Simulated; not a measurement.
A starting guess for Ca:

```yaml
crystal:
  lattice:
    - [0.00000, 2.79000, 2.79000]
    - [2.79000, 0.00000, 2.79000]
    - [2.79000, 2.79000, 0.00000]
  atoms:
    - { symbol: Ca, position: [0.00000, 0.00000, 0.00000] }
```

**Question.** What pressure does the unnamed program at the PBE level (PAW) find here?

**Answer.** -0.5 GPa.

**Question.** Cell and atoms are relaxed under the start's symmetry. What changes?

**Answer.** The volume shrinks by 3.0 % and the energy changes by -2 meV/atom; space group Fm-3m. Structure at the end of this first relaxation, on a coarse k-mesh:
```yaml
crystal:
  lattice:
    - [0.00000, 2.76226, 2.76226]
    - [2.76226, 0.00000, 2.76226]
    - [2.76226, 2.76226, 0.00000]
  atoms:
    - { symbol: Ca, position: [0.00000, 0.00000, 0.00000] }
```

The PBE relaxation kept the symmetry of its start.

Potentials: the later of the program's two PAW sets.
